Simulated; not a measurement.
The Mo–W system

The calculation used DFT PBE, scalar-relativistic, plane waves, PAW. Settings: cutoff 420 eV, Γ-centred meshes spaced at most about 0.3 Å⁻¹, and about 0.25 Å⁻¹ or finer for metals (2π included), Gaussian smearing. Spin is collinear in cells that carry moments; the others ran without spin or lost their moments.

Energies over the elements count from the elements' standard structures at the same level, with no fitted energy shifts.

These are static total energies at zero pressure. For metals, differences of a few meV/atom aren't resolved. Spin–orbit coupling, which can matter for W, is left out. The magnetic state reached may not be the lowest.

Database cells and invented structures were relaxed alike (other known phases may be missing); the table has the lowest at each composition. Materials Project cells can be hypothetical.

| phase | lowest structure | reached from | V (Å³/atom) | ΔE_f (eV/atom) | above hull (eV/atom) | gap on mesh (eV) | sum of site moments (μB/atom) |
| --- | --- | --- | --- | --- | --- | --- | --- |
| Mo4W | Pm-3m (No. 221) | Ni4N type (Pm-3m) | 20.2 | 2.001 | 2.002 | 0.00 | 0.06 |
| Mo3W | Pm-3n (No. 223) | A15 type (Pm-3n) | 16.1 | 0.085 | 0.087 | 0.00 | - |
| Mo3W2 | R-3m (No. 166) | Mo and W ordered on fcc sites | 16.4 | 0.387 | 0.390 | 0.00 | - |
| MoW | Cmmm (No. 65) | a Materials Project cell | 16.0 | -0.002 | 0.000 | 0.00 | - |
| Mo2W3 | R-3m (No. 166) | Mo and W ordered on bcc sites | 16.0 | 0.000 | 0.003 | 0.00 | - |
| MoW2 | I4/mmm (No. 139) | MoSi2 (C11b) type (I4/mmm) | 16.0 | -0.003 | 0.000 | 0.00 | - |
| MoW3 | I4/mmm (No. 139) | TiAl3 (D0_22) type (I4/mmm) | 16.4 | 0.374 | 0.377 | 0.00 | - |
| MoW7 | Im-3m (No. 229) | a cell proposed by chemical analogy | 16.1 | -0.003 | 0.000 | 0.00 | - |

On the hull of the phases computed: MoW2, MoW7. The deepest is MoW2 at -0.003 eV/atom. Within 10 meV/atom of the hull, too near to call: MoW, Mo2W3, MoW2, MoW7. Invented structures that reach it: MoW2, MoW7.

Mo3W in this cell would release 87 meV/atom by parting into 62.5 % Mo + 37.5 % MoW2 (shares of atoms). MoW3 in this cell would release 0.38 eV/atom by parting into 60.0 % MoW2 + 40.0 % MoW7 (shares of atoms). Mo3W2 in this cell would release 0.39 eV/atom by parting into 40.0 % Mo + 60.0 % MoW2 (shares of atoms).

The invented MoW7 lies 2 meV/atom under the other phases. Space group Im-3m (No. 229), cubic, a = 6.360 Å. Around Mo lie 8 W at 2.75 Å and 6 W at 3.18 Å; around W on a site of symmetry 4/mmm lie 8 W at 2.75 Å, 2 Mo at 3.18 Å and 4 W at 3.18 Å; W on a site of symmetry -3m is surrounded by 2 Mo at 2.75 Å, 6 W at 2.75 Å and 6 W at 3.18 Å.

```xyz
8
Lattice="-3.1801 3.1801 3.1801 3.1801 -3.1801 3.1801 3.1801 3.1801 -3.1801" Properties=species:S:1:pos:R:3 pbc="T T T"
Mo    0.0000    0.0000    0.0000
W     0.0000    3.1801    0.0000
W     1.5901    1.5901    1.5901
W     3.1801    0.0000    0.0000
W     1.5901   -1.5901    1.5901
W     0.0000    0.0000    3.1801
W    -1.5901    1.5901    1.5901
W     1.5901    1.5901   -1.5901
```

Some candidate types were left out of the draw beforehand, so a known form may be missing.
